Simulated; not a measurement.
LuIr2 (cubic Laves (MgCu2 type), space group No. 227) at seven volumes, DFT-PBE with PAW potentials, scaled uniformly. One row is withheld.

| V (Å³/atom) | P (GPa) |
|---|---|
| 16.091 | 24.31 |
| 16.622 | 14.80 |
| 17.152 | ? |
| 17.683 | 0.00 |
| 18.213 | -5.71 |
| 18.744 | -10.52 |
| 19.274 | -14.56 |

Question: Fit the shown pressures and predict the withheld one.

Answer: P = (3/2)B₀(x^(7/2) − x^(5/2))[1 + (3/4)(B′ − 4)(x − 1)] with x = (V₀/V)^(2/3). Least squares on the six rows gives V₀ = 17.683 Å³/atom, B₀ = 207 GPa, B′ = 4.67. At V = 17.152, x = 1.0205 and P = 6.78 GPa. The run itself gave 6.77 GPa.

Space group Fd-3m (cubic Laves (MgCu2 type)). The workflow started from an entry of the Crystallography Open Database (COD). Its standing as an ambient phase is unchecked. The PBE relaxation kept the symmetry of its start; its stability against distortions is not shown here. No spin polarisation was allowed. Spin–orbit coupling is left out wherever it is not named.

Potentials: the later of the program's two PAW sets.
